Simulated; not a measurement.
Mg2TeS:
```
Mg2TeS
1.0
    2.12818     1.22870     7.02259
   -2.12818     1.22870     7.02259
    0.00000    -2.45741     7.02259
Mg Te S
2 1 1
Direct
  0.99054   0.99054   0.99054
  0.51049   0.51049   0.51049
  0.12246   0.12246   0.12246
  0.62648   0.62648   0.62648
```

Cartesian axes are those of the cell as given.

Problem. Give the high-frequency dielectric tensor and the Born effective charge tensors of the independent atoms from DFPT, plane-wave PAW PBEsol.

Solution. 
ε∞:
```
5.10  0.00  0.00
0.00  5.10  0.00
0.00  0.00  5.00
```
Z* of atom 1 (Mg), rows: field, columns: displacement, in e:
```
1.97  0.00  0.00
0.00  1.97  0.00
0.00  0.00  2.17
```
Z* of atom 2 (Mg), rows: field, columns: displacement, in e:
```
1.80  0.00  0.00
0.00  1.80  0.00
0.00  0.00  1.77
```
Z* of atom 3 (Te), rows: field, columns: displacement, in e:
```
-1.74   0.00   0.00
 0.00  -1.74   0.00
 0.00   0.00  -1.79
```
Z* of atom 4 (S), rows: field, columns: displacement, in e:
```
-2.03   0.00   0.00
 0.00  -2.03   0.00
 0.00   0.00  -2.15
```

Space group R3m. The first step of the workflow began from a Materials Project structure, measured or hypothetical; the Crystallography Open Database copy checked does not list it. Its standing as an ambient phase is unchecked. Symmetry was held in the PBEsol relaxation; whether a distortion lowers the energy is not shown. Spin–orbit coupling is left out wherever it is not named.

Potentials: the later of the program's two PAW sets.
